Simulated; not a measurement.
input.yaml:

```yaml
crystal:
  lattice:
    - [4.0660017657, 0.0, 0.0]
    - [-2.0330008828, 3.5212608209, 0.0]
    - [0.0, 0.0, 21.034162688]
  atoms:
    - { symbol: Ac, position: [0.0, 0.0, 0.0] }
    - { symbol: Ac, position: [0.0, 0.0, 0.25] }
    - { symbol: I, position: [0.3333333333, 0.6666666667, 0.125] }
    - { symbol: I, position: [0.6666666667, 0.3333333333, 0.375] }
    - { symbol: Ac, position: [0.0, 0.0, 0.5] }
    - { symbol: Ac, position: [0.0, 0.0, 0.75] }
    - { symbol: I, position: [0.3333333333, 0.6666666667, 0.625] }
    - { symbol: I, position: [0.6666666667, 0.3333333333, 0.875] }
basis:
  ecutwfc: 600
  ecutrho_ratio: 5
kpoints:
  mp_grid: { grid: [7, 7, 2] }
hamiltonian:
  xc: pbe
scf:
  occupations: { method: gaussian, width: 0.05 }
output:
  forces: true
  stress: true
  eigenvalues: true
```

Launched as:
```sh
dft run input.yaml --threads 2 --pin off --max-ram 3072MiB --backend cpu --events-out ev --progress --plain --runs-dir out
```

The start was a prototype's sites filled with these elements, not a measured cell.

Q: Predict the main results.

A: Pressure -0.1 GPa, gap on the mesh zero (metallic) (PBE, scalar-relativistic).

Q: About how long does the run take on 2 threads of Arm Neoverse V1, with other jobs on the host, and how much memory does it need?

A: About 37 s, with a peak of 1.6 GiB.

Output, machine lines left out:

```
Pseudopotentials: kind: paw
Pseudopotential: Ac, paw, valence charge 21, recommended cutoff 590 eV (normal), Ac.paw
Pseudopotential: I, paw, valence charge 17, recommended cutoff 420 eV (normal), I.paw
Crystal: 8 atoms, lattice volume = 301.156 Å³
Basis set: ecut = 600 eV, 10027 PW (Γ), exchange–correlation on 80×80×384 points (8 copies of the dense FFT grid, shifted against one another)
Bands: 92, of which v1, the nominal top of the filled ones, is band 76 counted from 1 (75 counted from 0)
Symmetry: 48 space group operations
Space group: P63/mmc (ITA 194), of the structure as read, at distance tolerance 6.7e-5 Å
k-points: 16 of 98
Initial density: superposition of atomic densities (chi_scale 0.1, normalization cell, long waves kept (reshape's long-wave potential 0.00 eV rms))
Initial wavefunctions: pseudopotential atomic-orbital guess
Functional: x = pbe(κ = 0.804, μ = 0.21951), c = pbe(β = 0.06672)
```

SCF trace (energy estimate counted from the last row):
```tsv
iteration	ΔE (eV)	density residual (eV)
1	-29.720	1.36e2
2	-7.984	2.57e1
3	-1.635	4.77e0
4	-0.221	7.19e-1
5	-4.8e-03	3.96e-2
6	-4.2e-03	1.25e-2
7	-2.5e-04	9.23e-4
8	-1.4e-04	2.82e-5
9	0.000	5.15e-7
10	0.000	3.37e-8
```

```
SCF 1 converged in 10 iterations: F = -94198.060146 eV  dr2 = 3.37e-8
SCF converged after 10 iterations
Free energy (F): -94198.060146 eV
E sigma→0 (E₀):  -94198.055018 eV
Entropy (-TS):   -0.010256 eV (-1.282 meV/atom)
Fermi energy:    12.753541 eV
--- Forces (eV/Å), atoms counted from 1 ---
  atom   1  Ac     0.00000000     0.00000000     0.00000000
  atom   2  Ac     0.00000000     0.00000000     0.00000000
  atom   3  I      0.00000000     0.00000000     0.00000000
  atom   4  I      0.00000000     0.00000000     0.00000000
  atom   5  Ac     0.00000000     0.00000000     0.00000000
  atom   6  Ac     0.00000000     0.00000000     0.00000000
  atom   7  I      0.00000000     0.00000000     0.00000000
  atom   8  I      0.00000000     0.00000000     0.00000000
--- Stress (GPa, compression-positive) ---
       -0.235196       0.000000       0.000000
        0.000000      -0.235196       0.000000
        0.000000       0.000000       0.226584
  P = ⅓ Tr σ = -0.0813 GPa (-0.813 kbar)
```

Scalar-relativistic only: spin–orbit splittings of the heavy atoms' levels are missing. The k-mesh is coarse, so small energy differences aren't converged.
